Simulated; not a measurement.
RuW:
```cif
data_RuW
_chemical_formula_sum 'Ru1 W1'
_space_group_name_H-M_alt 'P 1'
_space_group_IT_number 1
_cell_length_a 2.77076
_cell_length_b 2.77076
_cell_length_c 3.78989
_cell_angle_alpha 90.000
_cell_angle_beta 90.000
_cell_angle_gamma 90.000
loop_
_space_group_symop_operation_xyz
  'x, y, z'
loop_
_atom_site_label
_atom_site_type_symbol
_atom_site_fract_x
_atom_site_fract_y
_atom_site_fract_z
_atom_site_occupancy
Ru1 Ru 0.50000 0.50000 0.50000 1
W1 W 0.00000 0.00000 0.00000 1
```

Relaxed with PBEsol.

Decompose the optical modes at the zone centre into irreducible representations, and say which are infrared and Raman allowed.

Point group 4/mmm: Γ_opt = A2u + Eu. Infrared: A2u, Eu. Raman: none.

Assign frequencies (DFPT, plane-wave PAW PBEsol).

Eu 146, A2u 211 cm⁻¹.

Space group P4/mmm (L1₀ or tetragonal B2). A made-up cell: these elements were put on the sites of a structure type; neither database checked (COD, Materials Project) lists it. Its standing as an ambient phase is unchecked. Symmetry was held in the PBEsol relaxation; its stability against distortions is not shown here. The run is not spin-polarised. As this level gives no gap, phonon frequencies hold no LO–TO term and depend on the k-mesh and smearing (Fermi–Dirac, 0.1 eV here). Spin–orbit coupling is left out wherever it is not named.

Potentials: the earlier of the program's two PAW sets. The files were generated under PBE; for other functionals the program regenerates the frozen cores, and for LDA and PBEsol the local potential too.
